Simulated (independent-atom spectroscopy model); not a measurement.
# Microprobe k-ratios of LuB₂Ru₃

Material: LuB₂Ru₃, density 10.741 g/cm³ (from a cell in the Crystallography Open Database). Simulated microprobe data: single-scattering Monte Carlo (8000 tracks, Dirac elastic cross sections, Joy-Luo stopping), k-ratios against notional pure-element standards, absorption on the way out, no fluorescence or Coster-Kronig feeding. H to Be give no line. Absorption of lines under 1 keV comes from tables that are poor there, so their k-ratios are uncertain by tens of per cent; lines near an edge of the matrix are ill-defined too.

Beam 20 keV at normal incidence, take-off angle 52.5°.

```tsv
line	mass share (%)	k-ratio	k / mass fraction	escaping fraction	mean depth (nm)
Lu Lα	35.0	0.319	0.91	0.95	200
B Kα	4.3	0.0388	0.90	0.14	300
Ru Lα	60.7	0.510	0.84	0.68	260
```

Run: 5.0 s of CPU time on 1 thread of Intel(R) Xeon(R) Processor @ 2.60GHz (shared host), peak memory 0.87 GiB. The time includes the standards where they had not yet been cached.
